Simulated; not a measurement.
An input:

Input:
```yaml
crystal:
  lattice:
    - [6.7847788799, 0.0, 0.0]
    - [0.0, 6.7847788799, 0.0]
    - [0.0, 0.0, 6.7847788799]
  atoms:
    - { symbol: Ga, position: [0.25, 0.0, 0.5] }
    - { symbol: Ga, position: [0.5, 0.25, 0.0] }
    - { symbol: Ga, position: [0.5, 0.75, 0.0] }
    - { symbol: Ga, position: [0.75, 0.0, 0.5] }
    - { symbol: Ga, position: [0.0, 0.5, 0.75] }
    - { symbol: Ga, position: [0.0, 0.5, 0.25] }
    - { symbol: P, position: [0.25, 0.5, 0.0] }
    - { symbol: P, position: [0.0, 0.25, 0.5] }
    - { symbol: P, position: [0.0, 0.75, 0.5] }
    - { symbol: P, position: [0.75, 0.5, 0.0] }
    - { symbol: P, position: [0.5, 0.0, 0.75] }
    - { symbol: P, position: [0.5, 0.0, 0.25] }
kpoints:
  mp_grid: { grid: [4, 4, 4] }
basis: { xc_grid: 2 }
hamiltonian:
  xc: pbe
  pseudopotentials: { paw: { folder: ./paw }, kind: paw }
scf:
  occupations: { method: gaussian, width: 0.01 }
relax:
  f_tol: 0.01
  max_steps: 60
  cell: { stress_tol: 0.008 }
output: { eigenvalues: true }
```

Task: How many symmetry operations and irreducible k-points will the run report?

Result: 48 operations, 10 of 64 k-points.

Task: With a cutoff of 420 eV, how many plane waves at Γ?

Result: 6043.

It took roughly 60 core-seconds on shared server cores.

Space group Pm-3n. The start of the workflow was typed in or built on a structure type; neither database checked (COD, Materials Project) lists it. It is not the phase usual at ambient conditions (space group No. 216). The PBE relaxation kept the symmetry of its start; whether a distortion lowers the energy is not shown.

Potentials: the earlier of the program's two PAW sets.

The program is a plane-wave DFT code.
